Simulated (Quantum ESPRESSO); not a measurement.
**YScO₃ (changed cell): field gradients at the nuclei**

```
ScYO3
1.0
    3.55468     0.00000     0.00000
   -1.77734     3.07845     0.00000
    0.00000     0.00000    12.69312
Y Sc O
2 2 6
Direct
  0.00000   0.00000   0.50000
  0.00000   0.00000   0.00000
  0.66667   0.33333   0.75000
  0.33333   0.66667   0.25000
  0.66667   0.33333   0.58376
  0.33333   0.66667   0.41624
  0.33333   0.66667   0.08376
  0.66667   0.33333   0.91624
  0.00000   0.00000   0.75000
  0.00000   0.00000   0.25000
```
The cell was made here from a computed Materials Project entry: strained by +2 % along the unique axis and by -1 % across it, atoms relaxed (PBE without dispersion, pw.x of a modified build of Quantum ESPRESSO, symmetry kept). The parent is YScO3 in P6₃/mmc; whether this form has been observed was not checked. Stability against distortions was not tested. The run has no spin polarisation.

Computed: field gradients by a PBE PAW density (pw.x of Quantum ESPRESSO, JTH datasets) with the all-electron reconstruction of Petrilli and co-workers, 22.5 Ha, k-mesh 7×7×2 through Γ.

```csv
site,site symmetry,Vzz (a.u.),η_Q,∣C_Q∣ (MHz)
"Y (atoms 1, 2)",-3m,1.039,0.00,–
"Sc (atoms 3, 4)",-6m2,-0.392,0.00,20.3 (⁴⁵Sc)
"O1 (atoms 5, 6, 7, 8)",3m,under 0.02,–,under 0.12 (¹⁷O)
"O2 (atoms 9, 10)",-6m2,-0.261,0.00,1.57 (¹⁷O)
```

Quadrupole moments taken as inputs (sizes, barn, from the tables of PySCF and pymatgen): ⁴⁵Sc 0.22, ¹⁷O 0.0256.

Principal values are ordered |Vxx| ≤ |Vyy| ≤ |Vzz|, η = (Vxx − Vyy)/Vzz, and C_Q = eQVzz/h is given by its size. Cores are frozen. Against all-electron runs on small test molecules, this scheme's |Vzz| missed by −11 % on Sc, −2 to +6 % on O. Y had no test against all-electron runs.
